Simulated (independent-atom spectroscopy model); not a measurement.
Simulated for a thin foil from relativistic binary-encounter-Bethe cross sections with tabulated yields, Coster-Kronig feeding and branching; no absorption or detector response. Only a fixed set of main lines is modelled (Kα, Kβ; from Sc Lℓ, Lη, Lα, Lβ1-4,6,15, Lγ1-3; from Gd Mα and Mβ, which are rough), and Siegbahn partners within 80 eV are merged at their weighted mean. Lines under 0.5 % are left out. Conditions: 200 keV beam, spectrum up to 10 keV.

Q: Every element of the compound shows at least one peak. Which elements are present, and in what ratio?

| energy (keV) | relative intensity |
| --- | --- |
| 0.183 | 30.1 |
| 0.277 | 19.5 |
| 0.678 | 7.3 |
| 0.693 | 1.9 |
| 0.776 | 83.1 |
| 0.791 | 23.8 |
| 0.866 | 4.6 |
| 1.185 | 27.5 |
| 1.217 | 11.0 |
| 5.362 | 2.0 |
| 6.050 | 0.58 |
| 6.054 | 47.5 |
| 6.687 | 4.1 |
| 6.713 | 21.3 |
| 6.832 | 5.9 |
| 6.925 | 100.0 |
| 7.102 | 8.1 |
| 7.649 | 13.5 |
| 7.790 | 3.7 |
| 8.098 | 2.4 |

In this model the signal per atom, relative to the largest, is 0.301 for the peak at 0.183, 0.390 for the peak at 0.277, 1.00 for the peak at 6.925, 0.950 for the peak at 6.054.

A: GdCo₂B₂C. Assignments: 0.183 B Kα1,2, 0.277 C Kα1,2, 0.678 Co Lℓ, 0.693 Co Lη, 0.776 Co Lα1,2, 0.791 Co Lβ1, 0.866 Co Lβ3,4, 1.185 Gd Mα1,2, 1.217 Gd Mβ, 5.362 Gd Lℓ, 6.050 Gd Lη, 6.054 Gd Lα1,2, 6.687 Gd Lβ4, 6.713 Gd Lβ1, 6.832 Gd Lβ3, 6.925 Co Kα1,2, 7.102 Gd Lβ2,15, 7.649 Co Kβ1,3, 7.790 Gd Lγ1, 8.098 Gd Lγ2,3. Intensity over signal per atom gives B 30.1/0.301 ≈ 100, C 19.5/0.390 ≈ 50, Co 100.0/1.00 ≈ 100, Gd 47.5/0.950 ≈ 50, in the ratio 2 : 1 : 2 : 1.
